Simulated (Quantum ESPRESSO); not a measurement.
Field gradients of PbIF from a PBE PAW density (pw.x of a modified build of Quantum ESPRESSO, JTH datasets) with the all-electron reconstruction of Petrilli and co-workers, 22.5 Ha, k-mesh 5×5×3 through Γ:

```
CELL_PARAMETERS angstrom
      4.19349     0.00000     0.00000
      0.00000     4.19349     0.00000
      0.00000     0.00000     9.64889
ATOMIC_POSITIONS crystal
  Pb 0.00000 0.50000 0.84503
  Pb 0.50000 0.00000 0.15497
  I  0.50000 0.00000 0.67569
  I  0.00000 0.50000 0.32431
  F  0.00000 0.00000 0.00000
  F  0.50000 0.50000 0.00000
```
The cell was made here from a computed Materials Project entry: strained by +2 % along the unique axis and by -1 % across it, atoms relaxed (PBE without dispersion, pw.x of Quantum ESPRESSO, symmetry kept). The parent is PbIF in P4/nmm; whether this form has been observed was not checked. Stability against distortions was not tested. The layers lie 3.4 Å apart; this gap hangs on dispersion, and neither it nor the stacking was checked against the measured crystal.

Vzz is the sum of three terms, each taken along its main axis: the smooth valence density, the ions (nucleus and frozen core) with the augmentation charges of all other spheres, and the all-electron minus smooth density in the atom's own sphere. The split hangs on the datasets.  Cores are frozen. Against all-electron runs on small test molecules, this scheme's |Vzz| missed by −6 to +4 % (−29 % in KF) on F. Pb, I had no test against all-electron runs. Spin–orbit coupling is left out, a limit on Pb, I.

| site | smooth valence density | ions and other spheres | own sphere | Vzz (a.u.) |
|---|---|---|---|---|
| Pb (atoms 1, 2) | 0.082 | -0.079 | (withheld) | (withheld) |
| I (atoms 3, 4) | -0.056 | 0.048 | (withheld) | (withheld) |
| F (atoms 5, 6) | 0.170 | -0.163 | (withheld) | (withheld) |

Fill in the missing entries.


- Pb (atoms 1, 2), own sphere: 0.855
- Pb (atoms 1, 2), Vzz (a.u.): 0.858
- I (atoms 3, 4), own sphere: -0.847
- I (atoms 3, 4), Vzz (a.u.): -0.856
- F (atoms 5, 6), own sphere: 0.036
- F (atoms 5, 6), Vzz (a.u.): 0.044
